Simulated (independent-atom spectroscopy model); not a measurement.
## X-ray reflectivity of ZrN / Bi₂Se₃ / Si

Simulated: specular X-ray reflectivity by Parratt recursion with Névot-Croce roughness and Henke factors; no beam divergence or background; θ is the grazing angle of incidence, not 2θ. Photon energy 8047.8 eV; layers from the top.

```
 layer  density (g/cm³)  thickness (nm)  roughness of its top (nm)
   ZrN             6.76            9.64                       0.31
Bi₂Se₃             6.77            16.3                       0.75
    Si             2.33       substrate                       0.19
```

```tsv
θ (°)	log₁₀ R
0.09	-0.01
0.13	-0.02
0.17	-0.02
0.21	-0.03
0.25	-0.04
0.29	-0.07
0.33	-0.14
0.37	-0.57
0.41	-0.74
0.45	-1.05
0.49	-1.85
0.53	-1.55
0.57	-1.74
0.61	-2.52
0.65	-2.08
0.69	-1.93
0.73	-2.29
0.77	-2.81
0.81	-2.40
0.85	-2.37
0.89	-2.85
0.93	-3.41
0.97	-2.81
1.01	-2.77
1.05	-3.25
1.09	-3.57
1.13	-3.02
1.17	-2.98
1.21	-3.40
1.25	-3.95
1.29	-3.38
1.33	-3.28
1.37	-3.67
1.41	-4.40
1.45	-3.67
1.49	-3.49
1.53	-3.80
1.57	-4.56
1.61	-3.93
1.65	-3.69
```

The reflectivity stays below one half from 0.37° on. Away from its ends the grid shows 8 minima deeper than 0.02 in log₁₀ R, and log₁₀ R is -3.7 at 1.65°.
